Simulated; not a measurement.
## From a trial cell to the properties of AuCu3-type RaSi₃

The computed numbers are results of PBE, scalar-relativistic (no spin polarisation) in a plane-wave PAW code at 600 eV, Γ-centred 8×8×8 mesh, 0.05 eV Gaussian smearing. The datasets are the program's generated set soft_2.

The structure was built from a prototype; whether the compound forms in it isn't claimed.

The first cell:

```yaml
crystal:
  lattice:
    - [4.83031, 0.00000, 0.00000]
    - [0.00000, 4.83031, 0.00000]
    - [0.00000, 0.00000, 4.83031]
  atoms:
    - { symbol: Ra, position: [0.00000, 0.00000, 0.00000] }
    - { symbol: Si, position: [0.00000, 0.50000, 0.50000] }
    - { symbol: Si, position: [0.50000, 0.50000, 0.00000] }
    - { symbol: Si, position: [0.50000, 0.00000, 0.50000] }
```

The first steps of the search for zero pressure:

```csv
run,level,k-mesh,kind,V (Å³/atom),P (GPa),gap on the mesh (eV)
1,PBE,8×8×8,fixed cell,28.18,-4.6,metal
2,PBE,8×8×8,fixed cell,27.31,-3.8,metal
```

At which volume does PBE reach zero pressure?

24.68 Å³/atom, about 12.4 % under the start.

The steps that followed:

```csv
run,level,k-mesh,kind,V (Å³/atom),P (GPa),E − E(final) (meV/atom),gap on the mesh (eV)
3,PBE,8×8×8,fixed cell,25.94,-2.1,8.5,metal
4,PBE,8×8×8,fixed cell,24.68,0.0,0.0,metal
```

The final structure (symmetry read at 0.01 Å). The structure is cubic, space group Pm-3m (No. 221). Conventional cell: a = 4.622 Å, b = 4.622 Å, c = 4.622 Å, α = 90.00°, β = 90.00°, γ = 90.00°. Around Ra (site symmetry m-3m) lie 12 Si at 3.27 Å. Si (site symmetry 4/mmm) has 4 Ra at 3.27 Å and 8 Si at 3.27 Å as nearest neighbours. (Neighbours are counted to 15 % beyond the shortest distance.)

At the final geometry the gap, band path included, is zero (metallic). The equation of state gives B0 = 47 GPa and B0′ = 4.4. Against the elements' standard states, run alike and uncorrected, the formation energy is 0.59 eV/atom, so this structure is unstable against them at this level. The runs in the table took roughly 0.8 core-minutes.

Spin–orbit coupling, which matters for such heavy elements, is left out. A displaced or strained copy of the relaxed cell lay 1.7 meV/atom lower, so the structure isn't a true minimum at this level, unless the mesh, which matters in a metal, makes it so.
